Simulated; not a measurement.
Here is the system:

TiC:
```
TiC
1.0
    0.00000     2.16641     2.16641
    2.16641     0.00000     2.16641
    2.16641     2.16641     0.00000
Ti C
1 1
Direct
  0.00000   0.00000   0.00000
  0.50000   0.50000   0.50000
```

This is the PBE-relaxed structure.

Q: All from PBE (plane waves, PAW), unless another level is named. Give the electronic character.

A: metallic (no gap).

Q: Give the formation energy from the elements (no fitted shifts).

A: -0.83 eV/atom.

Q: Next, the density of states at the Fermi level?

A: 0.14 states/eV per atom (mean over ±0.08 eV).

Space group Fm-3m (rock salt). The PBE relaxation kept the symmetry of its start. No spin polarisation was allowed. The references are the lowest solids computed at this level, not always the standard phases.

Potentials: the later of the program's two PAW sets.
